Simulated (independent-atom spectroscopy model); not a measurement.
Calculated for a thin film: kinematic factor at the mean atomic weight, Rutherford cross section in the laboratory frame with L'Ecuyer screening, area = atoms × cross section. Energy loss, isotope splitting and nuclear resonances are left out, resolution is ideal, and atoms about as light as the ion give no peak. Conditions: 2 MeV ⁷Li ions, scattering angle 170°.

Task: Which composition gives this spectrum?

```
energy (keV)  relative intensity
        1361               100.0
        1525                85.2
        1665                55.5
```

In this model the signal per atom, relative to the largest, is 0.257 for the peak at 1361, 0.511 for the peak at 1525, 1.00 for the peak at 1665.

A. EuGe₃Rh
B. EuGe₇Rh₃
C. Eu₂Ge₅Rh₄
D. EuGe₂Rh₂

Result: B. Assignments: 1361 Ge, 1525 Rh, 1665 Eu. Intensity over signal per atom gives Ge 100.0/0.257 ≈ 390, Rh 85.2/0.511 ≈ 170, Eu 55.5/1.00 ≈ 56, in the ratio 7 : 3 : 1.
